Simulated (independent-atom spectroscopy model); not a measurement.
# Microprobe k-ratios of WO₃

Material: WO₃, density 7.16 g/cm³ (nominal value). Simulated microprobe data: single-scattering Monte Carlo (8000 tracks, Dirac elastic cross sections, Joy-Luo stopping), k-ratios against notional pure-element standards, absorption on the way out, no fluorescence or Coster-Kronig feeding. H to Be give no line. Absorption of lines under 1 keV comes from tables that are poor there, so their k-ratios are uncertain by tens of per cent; lines near an edge of the matrix are ill-defined too.

Input settings:

```yaml
task: "epma"
elements: ["W", "O"]
counts: [1, 3]
density: 7.16   # g/cm^3
beam_energy: 10.0   # keV
take_off_angle: 40   # deg
```

Beam 10 keV at normal incidence, take-off angle 40°.

| line | mass share (%) | k-ratio | k / mass fraction | escaping fraction | mean depth (nm) |
| --- | --- | --- | --- | --- | --- |
| W Mα | 79.3 | 0.691 | 0.87 | 0.86 | 130 |
| O Kα | 20.7 | 0.147 | 0.71 | 0.41 | 140 |

Run: 0.38 s of CPU time on 1 thread of Intel(R) Xeon(R) Processor @ 2.60GHz (shared host), peak memory 0.87 GiB. The time includes the standards where they had not yet been cached.
